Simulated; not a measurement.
## Two states of MnSe

```xyz
4
Lattice="5.5518 2.7759 2.7759 2.7759 5.5518 2.7759 2.7759 2.7759 5.5518" Properties=species:S:1:pos:R:3 pbc="T T T"
Mn    0.0000    0.0000    0.0000
Mn    5.5518    5.5518    5.5518
Se    2.7759    2.7759    2.7759
Se    8.3277    8.3277    8.3277
```

Level: r2SCAN; 500 eV; 6×6×6 Γ-centred mesh; fermi-dirac occupations (width 0.0811 eV); the program, fixed geometry.

State A: Mn1 up, Mn2 up (collinear spin). State B: Mn1 up, Mn2 down (collinear spin).

Which state is lower, and how do they differ?

State B is lower by 34.7 meV an atom at zero smearing; in free energy at this smearing B lies -34.1 meV an atom from A.

```tsv
state	free energy (meV/atom)	largest moment in a small sphere (μB)	net moment (μB/cell)	gap on mesh (eV)	pressure (GPa)	largest force (eV/Å)
A	34.1	4.57	9.99	0.30	-3.0	0.00
B	0.0	4.45	0.00	1.69	-4.4	0.00
```

Origin: a known structure type with other elements, at an estimated volume, so it need not be a known compound.

Cost: of two timed runs behind this (inputs of 4 atoms), the shorter needed 98 s of wall time and the longer 2.1 min, on one thread of Arm Neoverse V1. The hosts were shared with other jobs. The program was a development build.
